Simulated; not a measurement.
Here is the system:

As:
```cif
data_As8
_chemical_formula_sum 'As8'
_space_group_name_H-M_alt 'I4132'
_space_group_IT_number 214
_space_group_name_Hall 'I 4bd 2c 3'
_cell_length_a 6.90799
_cell_length_b 6.90799
_cell_length_c 6.90799
_cell_angle_alpha 90.000
_cell_angle_beta 90.000
_cell_angle_gamma 90.000
loop_
_atom_site_label
_atom_site_type_symbol
_atom_site_symmetry_multiplicity
_atom_site_Wyckoff_symbol
_atom_site_fract_x
_atom_site_fract_y
_atom_site_fract_z
_atom_site_occupancy
As1 As 8 a 0.12500 0.12500 0.12500 1
```
(The calculation used a cell of 4 atoms; values per cell refer to that cell.)

This is the PBEsol-relaxed structure.

Q: All from the unnamed program at the PBEsol level (PAW), unless another level is named. Estimate the electronic character.

A: metallic (no gap).

Q: Predict the density of states at the Fermi level.

A: 0.51 states/eV per atom (mean over ±0.08 eV).

Q: Give the gap with spin–orbit coupling.

A: none (metallic).

Space group I4_132. The start of the workflow was typed in or built on a structure type; neither database checked (COD, Materials Project) lists it. It is not the phase usual at ambient conditions (space group No. 166). Symmetry was held in the PBEsol relaxation. At this level the phase is dynamically unstable (imaginary phonons). The volume moved by 54 % from the start of the relaxation. Scalar-relativistic: spin–orbit coupling is off unless named, which matters more the heavier the elements.

Potentials: the earlier of the program's two PAW sets. The files were generated under PBE; for other functionals the program regenerates the frozen cores, and for LDA and PBEsol the local potential too.
